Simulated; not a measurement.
Values for one crystal, relaxed and computed with DFT-PBEsol with PAW potentials; other levels are named.

| Quantity | Value |
|---|---|
| Volume per atom | 30.26 Å³ |
| Electronic character | metallic (no gap) |
| Elastic constants (relaxed ions, GPa) | C11 = 51.5, C12 = 62.3, C44 = 7.2 |
| Pressure derivative B′ | 4.6 |
| Gap with spin–orbit coupling | none (metallic) |
| Bulk modulus (Birch–Murnaghan fit) | 58.5 GPa |
| Mechanical stability | unstable (C has a negative eigenvalue) |

Problem. Which of these materials gives this?
A) Al, fcc (Cu type)
B) Au, fcc (Cu type)
C) Bi, fcc (Cu type)
D) Ag, fcc (Cu type)

Solution. C, Bi, fcc (Cu type)

Space group Fm-3m (fcc (Cu type)). The start of the workflow was typed in or built on a structure type; neither database checked (COD, Materials Project) lists it. It is not the phase usual at ambient conditions (space group No. 166). The PBEsol relaxation kept the symmetry of its start. As this level gives no gap, shear constants depend on the k-mesh and smearing (Fermi–Dirac, 0.1 eV here). Scalar-relativistic: spin–orbit coupling is off unless named, which matters more the heavier the elements.

Potentials: the earlier of the program's two PAW sets. The files were generated under PBE; for other functionals the program regenerates the frozen cores, and for LDA and PBEsol the local potential too.
